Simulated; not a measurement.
The relaxed structure here is a generated cell of HgTe: the first start was made by placing the elements on the sites of a structure type, and the end was not matched to a known phase here, so it may be hypothetical. Known forms of HgTe include space group No. 216.

The end point of a relaxation of HgTe. These are PBE (plane waves to 420 eV, PAW, scalar-relativistic) values and carry that method's errors.

```xyz
4
Lattice="4.2723 0.0000 0.0000 -2.1361 3.6999 0.0000 0.0000 0.0000 7.4498" Properties=species:S:1:pos:R:3 pbc="T T T"
Hg     0.0000     0.0000     0.0000
Hg     0.0000     0.0000     3.7249
Te     0.0000     2.4666     1.8625
Te     2.1361     1.2333     5.5874
```

Question: Find the space group and the Wyckoff positions (tolerance 0.01 Å).

Answer: Space group P6₃/mmc (No. 194); a = b = 4.272 Å, c = 7.450 Å, α = β = 90.00°, γ = 120.00°

```csv
atom,site,symmetry,x,y,z
Hg,2a,-3m.,0.0000,0.0000,0.0000
Te,2c,-6m2,0.3333,0.6667,0.2500
```

This is the NiAs type.

Question: Give the shortest distances between elements (the closest pairs, up to four, under 3.6 Å).

Answer: Hg–Te 3.09 Å.

```json
{
  "volume_per_atom": "29.44 Å³",
  "density": "9.26 g/cm³",
  "band_gap": "no gap (metallic)",
  "Density of states at the Fermi level": "about 0.47 states/eV/atom (0.05 eV Fermi–Dirac broadening, 13×13×7 k-mesh)"
}
```

No spin polarisation in the result.

The run could not lose the symmetry of its start: the end is stationary, and may be a saddle point rather than a minimum.

All atoms sit on sites fixed by symmetry, so only the cell could relax.
